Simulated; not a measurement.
P (space group R-3m)

```xyz
2
Lattice="1.7204 0.9933 2.9284 -1.7204 0.9933 2.9284 0.0000 -1.9866 2.9284" Properties=species:S:1:pos:R:3 pbc="T T T"
P      0.0000     0.0000     2.0545
P      0.0000     0.0000     6.7308
```

The slice is a (1 -1 0 2) plane (indices of the conventional cell) through the point (0.234, 0.234, 0.234) (fractional), spanned by u = [1 0 -1] and v = [010] in vectors of this cell: u (3.44 Å) and v (3.54 Å, at 90° to u). It covers one period; positions are fractions (u, v).

Computed with PBEsol (plane waves to 420 eV, PAW, scalar-relativistic). k mesh 16×16×16. Inside the PAW spheres the values are not all-electron values, and peaks at nuclei hang on which shells count as valence. P was relaxed with its symmetry unable to fall. This structure of P comes from the Materials Project and wasn't matched to a measured cell, so whether it has been observed is unchecked; the measured ambient cells at hand have space group No. 13 or 64.

Problem. Predict the map of the electrostatic potential energy of an electron, from the cell's mean on the slice.

Solution. 
```
|xxxxxxxx =*#%%%%#*= xxxxxxx|
|xxxxxxxx =+**##**+= xxxxxxx|
|xxxxxxxx.-========-.xxxxxxx|
|xxxxxxx .:::.  .:::. xxxxxx|
|xxxxxxx .  xxxxxx  . xxxxxx|
|xxxxxx   xxxxxxxxxx   xxxxx|
|xxxx    xxxxxxxxxxxx    xxx|
|   .::.xxxxxxxxxxxxxx.::.  |
|--===: xxxxxxxxxxxxxx :===-|
|****+- xxxxxxxxxxxxxx -+***|
|%%##+:xxxxxxxxxxxxxxxx:+##%|
|@@%#+:xxxxxxxxxxxxxxxx:+#%@|
|@@@%*-xxxxxxxxxxxxxxxx-*%@@|
|@@@%*-xxxxxxxxxxxxxxxx-*%@@|
|@@@%#=.xxxxxxxxxxxxxx.=#%@@|
|@@@%#+:xxxxxxxxxxxxxx:+#%@@|
|%%%%#*=.xxxxxxxxxxxx.=*#%%%|
|#####*+-.xxxxxxxxxx.-+*####|
|==++***+-.xxxxxxxx.-+***++=|
| ..:=++*+=-:.  .:-=+*++=:..|
|xxxx :=+***++==++***+=: xxx|
|xxxxxx:=*##########*=:xxxxx|
|xxxxxxx:+#%%%%%%%%#+:xxxxxx|
|xxxxxxx =*%@@@@@@%*= xxxxxx|
|xxxxxxxx:+#@@@@@@#+:xxxxxxx|
|xxxxxxxx.+#%@@@@%#+.xxxxxxx|
|xxxxxxxx =#%@@@@%#= xxxxxxx|
|xxxxxxxx =*%%@@%%*= xxxxxxx|
```
Scale: ten equal steps from 2.00 (start of ' ') to 10.22 (end of '@'), in the order ' .:-=+*#%@'. Values: electrostatic potential energy of an electron, from the cell's mean, in eV. The map has 27 points along u (one character each, u = 0 at the left) and 28 along v (v = 0 in the bottom row). Points within 1 Å of a nucleus are blanked (x), as the pseudised field means little there. Values under 2 eV are set to 2. The zero, the cell's mean, hangs on the PAW cores.
